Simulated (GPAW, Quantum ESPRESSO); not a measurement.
This is a calculation of TiSe for Quantum ESPRESSO 7.5. Atoms were shifted at random by some hundredths of an Å from the given cell, which wasn't relaxed again for these runs. 

File pw.in:

```
&CONTROL
  calculation = 'scf'
  prefix = 'pwscf'
  outdir = './tmp'
  pseudo_dir = './pseudo'
  tprnfor = .true.
  tstress = .true.
  disk_io = 'nowf'
/
&SYSTEM
  ibrav = 0
  nat = 4
  ntyp = 2
  ecutwfc = 45
  ecutrho = 360
  nbnd = 26
  occupations = 'smearing'
  smearing = 'fd'
  degauss = 0.00367493
/
&ELECTRONS
  conv_thr = 8d-10
  electron_maxstep = 120
  mixing_beta = 0.5
/
ATOMIC_SPECIES
Se    78.9710 se_pbesol_v1.uspp.F.UPF
Ti    47.8670 ti_pbesol_v1.4.uspp.F.UPF
CELL_PARAMETERS angstrom
   3.5590000000    0.0000000000    0.0000000000
  -1.7795000000    3.0821844121    0.0000000000
   0.0000000000    0.0000000000    6.2200000000
ATOMIC_POSITIONS crystal
Se     0.6565190000    0.3386410000    0.7469980000
Se     0.3336700000    0.6599050000    0.2480840000
Ti    -0.0009850000   -0.0047120000    0.5036160000
Ti    -0.0126920000    0.0060950000   -0.0012750000
K_POINTS automatic
9 9 5 0 0 0
```

Potentials or basis: GBRV 1.5 PBEsol.

Launch:

```bash
$ OMP_NUM_THREADS=1 mpirun -n 2 pw.x -nk 2 -in pw.in > pw.out
```

**Question.** Set up the same calculation for GPAW 26.7.0 (ASE script). Potentials or basis there: PAW data sets generated for this functional, cutoff 600 eV.

**Answer.** As run (cutoffs and basis follow the program's own potentials, and thresholds, step limits or extra output files can differ):

File run.py:

```python
from ase import Atoms
from ase.dft.bandgap import bandgap
from ase.io import write
from ase.units import GPa
from gpaw import GPAW, PW, setup_paths

setup_paths.insert(0, '.')

atoms = Atoms(['Se', 'Se', 'Ti', 'Ti'],
              cell=[[3.559, 0.0, 0.0],
                    [-1.7795, 3.0821844121, 0.0],
                    [0.0, 0.0, 6.22]],
              scaled_positions=[[0.656519, 0.338641, 0.746998],
                                [0.33367, 0.659905, 0.248084],
                                [-0.000985, -0.004712, 0.503616],
                                [-0.012692, 0.006095, -0.001275]],
              pbc=True)

calc = GPAW(mode=PW(600),
            xc='PBEsol',
            kpts={'size': (9, 9, 5), 'gamma': True},
            occupations={'name': 'fermi-dirac', 'width': 0.05},
            nbands=34,
            convergence={'density': 1e-05, 'energy': 1e-05},
            maxiter=150,
            txt='gpaw.txt')
atoms.calc = calc
energy = atoms.get_potential_energy()
forces = atoms.get_forces()
stress = atoms.get_stress()
calc.write('gs.gpw')
write('result.traj', atoms)
print(f'Energy: {energy:.6f} eV')
print('Forces (eV/A):')
print(forces.round(4))
print('Stress (GPa):', (stress / GPa).round(3))
print('Fermi level:', round(calc.get_fermi_level(), 4), 'eV')
print(f'Gap: {bandgap(calc)[0]:.4f} eV, direct: {bandgap(calc, direct=True)[0]:.4f} eV')
```

Potentials or basis: PAW data sets generated in the run's folder for this functional, pw.

Command:

```console
$ gpaw-setup -f PBEsol Se Ti
$ OMP_NUM_THREADS=1 python run.py
```

Both were run:

|  | Quantum ESPRESSO | GPAW |
| --- | --- | --- |
| Pressure | -0.5 GPa | -0.4 GPa |
| Largest force | 0.462 eV/Å | 0.466 eV/Å |
| Energy over the undisturbed cell | 7.4 meV/atom | 7.4 meV/atom |

Pressure is positive in compression.

Wall times with 4 atoms in the input: PBEsol single point in Quantum ESPRESSO, 2.1 min on 2 MPI ranks, on Arm Neoverse V2. The times give a sense of scale. The hosts were shared, so the times are rough.
